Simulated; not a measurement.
V (bcc (W type)), relaxed and computed with several functionals (plane waves, PAW).

```
functional       a (Å)  B₀ by P(V) fit (GPa)  K_Hill (GPa)
----------  ----------  --------------------  ------------
r²SCAN+D4        2.976                   195           196
PBE              2.996                   182           182
LDA              2.926                   210           210
r²SCAN           2.982                   192           194
PBE+D3(BJ)       2.950                   198           199
PBEsol      (withheld)            (withheld)    (withheld)
```

**Question.** Complete the blanks.

**Answer.** 
- PBEsol, a (Å): 2.958
- PBEsol, B₀ by P(V) fit (GPa): 197
- PBEsol, K_Hill (GPa): 197

Began spin-polarised and lost the moments: V, bcc (W type) with r²SCAN+D4; V, bcc (W type) with PBE; V, bcc (W type) with LDA; V, bcc (W type) with r²SCAN; V, bcc (W type) with PBE+D3(BJ); V, bcc (W type) with PBEsol. All cells were relaxed under the symmetry of their starts (and spin orders); stability against distortions was not tested throughout.

Potentials: the later of the program's two PAW sets.

The program is a plane-wave DFT code.
